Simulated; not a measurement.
C:
```
C
1.0
    3.63903     0.00000     0.00000
    0.00000     3.63903     0.00000
    0.00000     0.00000    29.00000
C
6
Direct
  0.00000   0.00000   0.50000
  0.50000   0.50000   0.50000
  0.12997   0.62997   0.52079
  0.87003   0.37003   0.52079
  0.62997   0.87003   0.47921
  0.37003   0.12997   0.47921
```
Free-standing layer in the xy plane with vacuum along z and no interaction between images.

Relaxed with PBE.

Question: All from the unnamed program at the PBE level (PAW), unless another level is named. Give the electron effective mass, in the valley on the M–Γ line, 68 % of the way from M.

Answer: 0.81 mₑ from the curvature along x or y. The valley is anisotropic: the mass is smaller along the M–Γ line and larger across it.

Question: Predict the band gap.

Answer: 2.21 eV (indirect).

Question: What about the hole effective mass, in the valley on the Γ–X line, 31 % of the way from Γ, with X at (0, 0.5, 0), so that the line runs along y?

Answer: 2.9 along x, 1.5 along y (mₑ).

Question: Predict the ionisation potential (Kohn–Sham).

Answer: 6.23 eV.

Space group P-42_1m (buckled pentagonal (penta-graphene)-type). The layer was typed in or built on a layer type; whether it exists free-standing was not checked. The cell was relaxed with PBE under the symmetry of its start; its stability against distortions is not shown here.

Potentials: the later of the program's two PAW sets.
